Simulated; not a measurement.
With plane-wave PAW PBE, AlNi$_{3}$B in the anti-perovskite structure (Pm-3m) relaxes to a = 3.808 Å. Al has 12 nearest neighbours from 2.69 Å (cuboctahedral); B has 6 nearest neighbours from 1.90 Å (octahedral). Its formation energy from the elements is -0.32 eV/atom, with no fitted shifts.

Electronic character: metallic (no gap). The magnetic state found is non-magnetic (starting moments vanished).

The bulk modulus is 1790 kbar.

The start of the workflow was typed in or built on a structure type; neither database checked (COD, Materials Project) lists it. Its standing as an ambient phase is unchecked. Symmetry was held in the PBE relaxation; whether a distortion lowers the energy is not shown. The workflow began spin-polarised and lost its moments. The references are the lowest solids computed at this level, not always the standard phases.

Potentials: the earlier of the program's two PAW sets.
